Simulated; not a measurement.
Given:

TiSnS:
```
TiSnS
1.0
    3.83832     0.00000     0.00000
    0.00000     3.83832     0.00000
    0.00000     0.00000     7.80725
Ti Sn S
2 2 2
Direct
  0.00000   0.50000   0.70328
  0.50000   0.00000   0.29672
  0.00000   0.00000   0.00000
  0.50000   0.50000   0.00000
  0.50000   0.00000   0.61736
  0.00000   0.50000   0.38264
```
The run is spin-polarised, in the one order tried: ferromagnetic.

This is the r²SCAN-relaxed structure.

Q: All from r²SCAN (plane waves, PAW), unless another level is named. Predict the Bader charges.

A: Ti +1.53, Sn -0.36, S -1.18 e.

Q: And the net moment?

A: 0.10 μB per atom.

Space group P4/nmm. The start of the workflow was typed in or built on a structure type; neither database checked (COD, Materials Project) lists it. Whether it is the stable phase at ambient conditions was not checked. The cell was relaxed with r²SCAN under the symmetry of its start; its stability against distortions is not shown here. Magnetic state: ferromagnetic, the only order run, not a proven ground state. Other orbital occupations within this spin state were not tried. No Hubbard U is applied. Spin–orbit coupling is left out wherever it is not named.

Potentials: the earlier of the program's two PAW sets. The files were generated under PBE; for other functionals the program regenerates the frozen cores, and for LDA and PBEsol the local potential too.
